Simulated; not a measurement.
TiFe (CsCl type, Pm-3m) is relaxed with plane-wave PAW PBEsol. What lattice parameters of the conventional cell result?

a = 2.916 Å.

The workflow started from an entry of the Crystallography Open Database (COD). Its standing as an ambient phase is unchecked. The cell was relaxed with PBEsol under the symmetry of its start; of distortions, only those at the zone centre were tested. The workflow began spin-polarised and lost its moments.

Potentials: the later of the program's two PAW sets.
